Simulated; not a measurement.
HfS₂:
```yaml
crystal:
  lattice:
    - [3.63732, 0.00000, 0.00000]
    - [-1.81866, 3.15001, 0.00000]
    - [0.00000, 0.00000, 5.96348]
  atoms:
    - { symbol: Hf, position: [0.00000, 0.00000, 0.00000] }
    - { symbol: S, position: [0.33333, 0.66667, 0.24053] }
    - { symbol: S, position: [0.66667, 0.33333, 0.75947] }
```

Tensor components refer to the Cartesian frame of this cell.

Q: Give the high-frequency dielectric tensor and the Born effective charge tensors of the independent atoms from DFPT, DFT-r²SCAN+D4 with PAW potentials.

A: 
ε∞:
```
8.66  0.00  0.00
0.00  8.66  0.00
0.00  0.00  4.55
```
Z* of atom 1 (Hf), rows: field, columns: displacement, in e:
```
6.50  0.00  0.00
0.00  6.50  0.00
0.00  0.00  1.87
```
Z* of atom 2 (S), rows: field, columns: displacement, in e:
```
-3.25   0.00   0.00
 0.00  -3.25   0.00
 0.00   0.00  -0.93
```

Static charges for comparison (Bader): Hf1 +2.25, S2 -1.12 e. Born charges measure polarisation by displacement and can exceed these by far.

Space group P-3m1 (CdI2 type). The cell was relaxed with r²SCAN+D4 under the symmetry of its start. The run is not spin-polarised. Spin–orbit coupling is left out wherever it is not named.

Potentials: the later of the program's two PAW sets.
